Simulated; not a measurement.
Formation energies in the Si–Zr system, lowest calculated structure of each composition. Calculation: PBEsol (plane waves to 420 eV, PAW, scalar-relativistic). Element references, the lowest calculated here: Si (Fd-3m), Zr (P6/mmm, not the ambient form).

```
phase  x(Zr)  space group  E_f (eV/atom)
-----  -----  -----------  -------------
Si     0.000        Fd-3m           0.00
ZrSi2  0.333         Cmcm          -0.76
ZrSi   0.500         Cmcm          -1.02
Zr     1.000       P6/mmm           0.00
```

### Question
Construct the convex hull: which of the two compounds, if any, lie on it?

### Answer
On the hull: ZrSi, ZrSi2. 

Hull of the energies calculated here, no anion corrections, zero temperature, no zero-point energy; known zirconium-rich silicides such as Zr2Si were not calculated, so the hull is incomplete between ZrSi and Zr. Values are rounded to 0.01 eV/atom. The compounds carry no spin polarisation.
